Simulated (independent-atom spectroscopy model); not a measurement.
# X-ray fluorescence of NaW₃O₉

Material: NaW₃O₉, density 7.085 g/cm³ (from a DFT-relaxed cell). Calculated with the Sherman equation for a thick sample under monochromatic light: primary fluorescence only, ideal detector. Only a fixed set of main lines is modelled (Kα, Kβ; from Sc Lℓ, Lη, Lα, Lβ1-4,6,15, Lγ1-3; from Gd Mα and Mβ, which are rough), and Siegbahn partners within 80 eV are merged at their weighted mean. Lines under 1 keV or 0.3 % are left out.

Conditions: 15 keV photons, incidence 30°, take-off 60° from the surface.

| energy (keV) | assignment | relative intensity | depth (μm) |
| --- | --- | --- | --- |
| 1.773 | W Mα1,2 | 3.7 | 0.92 |
| 1.834 | W Mβ | 0.94 | 0.68 |
| 7.387 | W Lℓ | 4.1 | 3.5 |
| 8.391 | W Lα1,2 | 100.0 | 4.0 |
| 8.724 | W Lη | 1.9 | 4.2 |
| 9.525 | W Lβ4 | 8.2 | 4.5 |
| 9.612 | W Lβ6 | 1.3 | 4.5 |
| 9.672 | W Lβ1 | 75.2 | 4.6 |
| 9.819 | W Lβ3 | 10.5 | 4.6 |
| 9.960 | W Lβ2,15 | 20.5 | 4.7 |
| 11.285 | W Lγ1 | 11.6 | 3.8 |
| 11.646 | W Lγ2,3 | 3.5 | 3.4 |

The depth is the 1/e sampling depth of each line in this geometry.

No peak is listed for Na, O: its lines are not excited, lie outside the range or fall under the cut.
